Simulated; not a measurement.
**Bi-209 nuclear quadrupole resonance in Bi2Te3**

Cell: a Materials Project structure (computed, not necessarily an observed phase) whose atoms were relaxed with PBE, the cell held.

```cif
data_structure
_symmetry_space_group_name_H-M 'P 1'
_symmetry_Int_Tables_number 1
_cell_length_a 11.0509
_cell_length_b 11.0509
_cell_length_c 11.0509
_cell_angle_alpha 23.062
_cell_angle_beta 23.062
_cell_angle_gamma 23.062
_cell_volume 181.77
loop_
_atom_site_label
_atom_site_type_symbol
_atom_site_fract_x
_atom_site_fract_y
_atom_site_fract_z
_atom_site_occupancy
Bi1 Bi 0.60262 0.60262 0.60262 1
Bi2 Bi 0.39738 0.39738 0.39738 1
Te3 Te 0.78444 0.78444 0.78444 1
Te4 Te 0.00000 0.00000 0.00000 1
Te5 Te 0.21556 0.21556 0.21556 1
```

Sites (sets of like atoms) are named by element and the number of their first atom in this list.

Method: Kohn–Sham DFT, r2SCAN, plane waves and PAW, scalar-relativistic, 500 eV cutoff, Γ-centred 9×9×9 k-points, Fermi–Dirac smearing 0.01 eV.

Bi-209: I = 9/2, Q = -516.0 mb (year-2017 value). Static lattice, zero field.

Q: The simulated lines lie at 1.37, 2.75, 4.12, 5.49 MHz. What are |C_Q|, η and |V_zz| at Bi?

A: For I = 9/2 and η = 0 the lines are |C_Q|/24 times 1, 2, 3 and 4; η shifts the lowest up most. Here |C_Q| = 32.9 MHz, η = 0.00 and |V_zz| = 2.64 × 10²¹ V/m². The calculation gives V_zz positive; the lines don't show the sign. The site has 6 Te at 3.08–3.28 Å.

An axis of threefold or higher order runs through Bi, so V_zz lies along it and η is zero.

Spin–orbit coupling is left out, which by the program's warning shifts gradients at and beside heavy atoms such as Bi by some per cent, and by up to a factor of two. Newer work puts Q(²⁰⁹Bi) near −420 mb, which would lower these couplings by about a fifth.

Hardware: 1 thread of Arm Neoverse N1 (aarch64; 36 cores open to the job, memory cap 3.0 GiB, no GPU), a shared host with a load of 0.9 a core. Wall time 4.2 min, CPU time 4.2 min, peak memory 1.2 GiB.
